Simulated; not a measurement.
The relaxed structure here is a generated cell of TaSi2: the first start was made by a random draw of sites in a space group, and the end was not matched to a known phase here, so it may be hypothetical. Known forms of TaSi2 include space group No. 181.

The end point of a relaxation of TaSi$_{2}$. Computed with r2SCAN (plane waves to 500 eV, PAW, scalar-relativistic).

```cif
data_Si4Ta2
_chemical_formula_sum 'Si4 Ta2'
_space_group_name_H-M_alt 'P 1'
_space_group_IT_number 1
_cell_length_a 6.36748
_cell_length_b 6.36748
_cell_length_c 6.36748
_cell_angle_alpha 141.184
_cell_angle_beta 141.184
_cell_angle_gamma 56.060
loop_
_space_group_symop_operation_xyz
  'x, y, z'
loop_
_atom_site_label
_atom_site_type_symbol
_atom_site_fract_x
_atom_site_fract_y
_atom_site_fract_z
_atom_site_occupancy
Si1 Si 0.64363 0.64363 0.00000 1
Si2 Si 0.75000 0.25000 0.50000 1
Si3 Si 0.25000 0.75000 0.50000 1
Si4 Si 0.35637 0.35637 0.00000 1
Ta1 Ta 0.00000 0.50000 0.50000 1
Ta2 Ta 0.50000 0.00000 0.50000 1
```

**Question.** Find the space group and the Wyckoff positions (tolerance 0.01 Å).

**Answer.** Space group I4/mmm (No. 139); a = b = 4.232 Å, c = 11.241 Å, α = β = γ = 90.00°

```
atom  site  symmetry       x       y       z
----  ----  --------  ------  ------  ------
Si      4e       4mm  0.0000  0.0000  0.3564
Si      4d      -4m2  0.0000  0.5000  0.2500
Ta      4c      mmm.  0.0000  0.5000  0.0000
```

**Question.** Give the shortest distances between elements (the closest pairs, up to four, under 3.6 Å).

**Answer.** Si–Si 2.43 Å; Si–Ta 2.66 Å; Ta–Ta 2.99 Å.

```yaml
volume_per_atom: 16.78 Å³
band_gap: zero (metallic)
Density of states at the Fermi level: about 0.67 states/eV/atom (0.05 eV Fermi–Dirac broadening, 15×15×15 k-mesh)
```

No spin polarisation in the result.

The run could not lose the symmetry of its start: the end is stationary, and may be a saddle point rather than a minimum.
